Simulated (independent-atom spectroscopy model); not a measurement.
Calculated: angle-resolved photoelectron peak ratio of a uniform film on a substrate, with effective attenuation lengths from TPP-2M inelastic mean free paths (nominal band gaps) corrected for elastic scattering by the single-scattering albedo, Dirac-Hartree-Slater cross sections, magic-angle geometry in the dipole approximation. Angles are from the surface normal. Film Ta (15.72 g/cm³) on Si (2.33 g/cm³), photon energy 1253.6 eV, peaks Ta 4d5/2 (film) and Si 2s (substrate).

Attenuation lengths: 1.30 nm for the film peak in the film, 1.37 nm for the substrate peak in the film and 2.33 nm in the substrate.

Question: The model is R = R∞·[1 − exp(−d/(L_f cos θ))]/exp(−d/(L_s cos θ)), with L_f and L_s the lengths of the film and substrate peaks in the film, and R∞ = 5.240 the ratio of the two bulk signals. How thick is the film?

| emission angle (°) | film/substrate ratio |
| --- | --- |
| 0 | 3.00 |
| 10 | 3.06 |
| 20 | 3.24 |
| 30 | 3.59 |
| 40 | 4.20 |
| 45 | 4.66 |
| 50 | 5.30 |
| 55 | 6.21 |

Answer: d = 0.60 nm. At normal emission 1 − exp(−d/L_f) = 0.370 and exp(−d/L_s) = 0.646, which gives R ≈ 3.00.
